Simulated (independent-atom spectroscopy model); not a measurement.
# Ion backscattering of Rb₄Fe₂O₅

Material: Rb₄Fe₂O₅, density 4.021 g/cm³ (from a DFT-relaxed cell). Simulated ion backscattering from a thin film (Rutherford cross sections with L'Ecuyer screening, mean atomic weights, no energy loss or resonances); ideal resolution, and atoms about as light as the ion give no peak.

Conditions: 2 MeV ⁴He ions, scattering angle 170°.

```
energy (keV)  assignment  relative intensity  kinematic factor  cross section (b/sr)
         725           O                 5.2            0.3625                0.0741
        1504          Fe                24.6            0.7520                 0.877
        1660          Rb               100.0            0.8302                  1.78
```
